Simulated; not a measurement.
LiF in space group P6_3/mmc (No. 194; Li on 2d, F on 2c) at seven volumes, PBEsol (plane waves, PAW), shape and atoms relaxed at each. One row is withheld.

| V (Å³/atom) | P (GPa) | gap on the k-mesh (eV) |
|---|---|---|
| 8.598 | 6.81 | 8.07 |
| 8.881 | 4.18 | 7.90 |
| 9.164 | 1.93 | 7.74 |
| 9.448 | 0.01 | 7.58 |
| 9.731 | -1.63 | 7.44 |
| 10.015 | ? | ? |
| 10.298 | -4.25 | 7.17 |

Task: Fit the shown pressures and predict the withheld one.

Result: Third-order Birch–Murnaghan: P = (3/2)B₀(x^(7/2) − x^(5/2))[1 + (3/4)(B′ − 4)(x − 1)] with x = (V₀/V)^(2/3). Least squares on the six rows gives V₀ = 9.449 Å³/atom, B₀ = 59.14 GPa, B′ = 4.19. At V = 10.015, x = 0.9620 and P = -3.05 GPa. The run itself gave -3.04 GPa.

Task: Do the same for the gap.

Result: A parabola in y = ln(V/V₀) gives E_g = 7.58 + (-5.0)y + (2)y² eV; at y = 0.0582 that is 7.30 eV. The run gave 7.30 eV.

The start of the workflow was typed in or built on a structure type; neither database checked (COD, Materials Project) lists it. It is not the phase usual at ambient conditions (space group No. 225). The PBEsol relaxation kept the symmetry of its start; whether a distortion lowers the energy is not shown.

Potentials: the later of the program's two PAW sets.
